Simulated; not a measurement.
**BaPtSb-type ThAgGe**

The computed numbers are results of PBEsol, scalar-relativistic (no spin polarisation) in a plane-wave PAW code at 420 eV, Γ-centred 8×8×8 mesh, 0.05 eV Gaussian smearing. The datasets are the program's generated set soft_2.

```yaml
crystal:
  lattice:
    - [4.37962, 0.00000, 0.00000]
    - [-2.18981, 3.79286, 0.00000]
    - [0.00000, 0.00000, 4.02068]
  atoms:
    - { symbol: Th, position: [0.00000, 0.00000, 0.00000] }
    - { symbol: Ag, position: [0.66667, 0.33333, 0.50000] }
    - { symbol: Ge, position: [0.33333, 0.66667, 0.50000] }
```

The start was a prototype's sites filled with these elements, not a measured cell.

Q: Which orbitals carry the states at the Fermi level, and how many states are there?

A: Within 0.1 eV of it: Th 6d 65 %, Th 5f 12 %, Ge 4p 11 % (shares among the projected shells). The density of states at the Fermi level is about 2.7 states/eV per cell, averaged over 0.3 eV.

Density of states (tetrahedra, averaged over 0.4 eV; states/eV per cell of 3 atoms; energy in eV from the Fermi level; projections on Löwdin-orthogonalised atomic orbitals, summed over sites):

| E | total | Th 5f | Ag 4d | Th 6d | Ge 4p | Th 7s |
| --- | --- | --- | --- | --- | --- | --- |
| -6.45 | 0.0 | 0.0 | 0.0 | 0.0 | 0.0 | 0.0 |
| -6.05 | 4.2 | 0.0 | 3.3 | 0.2 | 0.5 | 0.1 |
| -5.65 | 10.3 | 0.1 | 9.0 | 0.3 | 0.6 | 0.2 |
| -5.25 | 7.4 | 0.1 | 6.8 | 0.2 | 0.1 | 0.1 |
| -4.85 | 2.8 | 0.0 | 2.2 | 0.1 | 0.1 | 0.1 |
| -4.45 | 0.4 | 0.0 | 0.2 | 0.0 | 0.0 | 0.0 |
| -4.05 | 1.6 | 0.0 | 0.4 | 0.4 | 0.4 | 0.0 |
| -3.65 | 1.2 | 0.0 | 0.2 | 0.3 | 0.3 | 0.0 |
| -3.25 | 0.9 | 0.0 | 0.1 | 0.2 | 0.3 | 0.1 |
| -2.85 | 0.9 | 0.0 | 0.1 | 0.2 | 0.3 | 0.1 |
| -2.45 | 1.2 | 0.0 | 0.1 | 0.3 | 0.5 | 0.1 |
| -2.05 | 2.1 | 0.1 | 0.2 | 0.6 | 0.9 | 0.1 |
| -1.65 | 1.8 | 0.1 | 0.1 | 0.5 | 0.9 | 0.0 |
| -1.25 | 2.0 | 0.1 | 0.1 | 0.6 | 1.0 | 0.0 |
| -0.85 | 2.0 | 0.2 | 0.1 | 0.8 | 0.8 | 0.0 |
| -0.45 | 1.9 | 0.2 | 0.1 | 1.0 | 0.5 | 0.1 |
| -0.05 | 2.7 | 0.3 | 0.1 | 1.6 | 0.3 | 0.1 |
| 0.35 | 1.3 | 0.3 | 0.1 | 0.8 | 0.1 | 0.0 |
| 0.75 | 0.5 | 0.2 | 0.0 | 0.2 | 0.0 | 0.0 |
| 1.15 | 3.5 | 2.0 | 0.1 | 0.9 | 0.2 | 0.1 |
| 1.55 | 8.1 | 6.3 | 0.1 | 1.1 | 0.2 | 0.0 |
| 1.95 | 10.2 | 9.1 | 0.1 | 0.7 | 0.1 | 0.0 |
| 2.35 | 11.3 | 10.4 | 0.1 | 0.6 | 0.1 | 0.0 |
| 2.75 | 2.9 | 1.9 | 0.0 | 0.8 | 0.1 | 0.0 |
| 3.15 | 3.0 | 0.8 | 0.1 | 1.6 | 0.1 | 0.1 |
| 3.55 | 3.6 | 0.8 | 0.0 | 1.7 | 0.2 | 0.2 |
| 3.95 | 2.8 | 0.4 | 0.0 | 1.5 | 0.2 | 0.2 |
| 4.35 | 2.9 | 0.4 | 0.0 | 1.4 | 0.5 | 0.2 |
| 4.75 | 2.1 | 0.2 | 0.0 | 1.1 | 0.4 | 0.1 |
| 5.15 | 1.6 | 0.1 | 0.0 | 0.6 | 0.5 | 0.1 |
| 5.55 | 2.0 | 0.1 | 0.0 | 0.7 | 0.5 | 0.3 |
| 5.95 | 1.7 | 0.1 | 0.0 | 0.5 | 0.4 | 0.4 |

The calculation's cell holds 45 valence electrons, an odd number. Without magnetic order each band takes two, so one stays part-filled and the crystal must be a metal. (Only strong correlation, outside this picture, could make a Mott insulator of it.)

These numbers lack spin–orbit coupling. Spin polarisation wasn't tried.

The PBEsol single point behind this (3 atoms in its input) needed 15 s of wall time on 4 threads (processor not recorded). The program was a development build.
